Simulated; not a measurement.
Zn4Te3S in space group P-4m2 (No. 115; Pearson symbol tP8) at seven volumes, DFT-r²SCAN with PAW potentials, shape and atoms relaxed at each. One row is withheld.

```tsv
V (Å³/atom)	P (GPa)	gap on the k-mesh (eV)
23.789	6.39	1.80
24.574	?	?
25.358	1.79	1.68
26.142	0.00	1.59
26.927	-1.52	1.50
27.711	-2.82	1.40
28.495	-3.91	1.30
```

Question: Fit the shown pressures and predict the withheld one.

Answer: Third-order Birch–Murnaghan: P = (3/2)B₀(x^(7/2) − x^(5/2))[1 + (3/4)(B′ − 4)(x − 1)] with x = (V₀/V)^(2/3). Least squares on the six rows gives V₀ = 26.142 Å³/atom, B₀ = 54.93 GPa, B′ = 4.44. At V = 24.574, x = 1.0421 and P = 3.90 GPa. The run itself gave 3.90 GPa.

Question: Do the same for the gap.

Answer: A parabola in y = ln(V/V₀) gives E_g = 1.59 + (-2.9)y + (-7)y² eV; at y = -0.0619 that is 1.74 eV. The run gave 1.75 eV.

The start of the workflow was typed in or built on a structure type; neither database checked (COD, Materials Project) lists it. Whether it is the stable phase at ambient conditions was not checked. Symmetry was held in the r²SCAN relaxation; whether a distortion lowers the energy is not shown. Scalar-relativistic: spin–orbit coupling is off unless named, which matters more the heavier the elements.

Potentials: the earlier of the program's two PAW sets. The files were generated under PBE; for other functionals the program regenerates the frozen cores, and for LDA and PBEsol the local potential too.
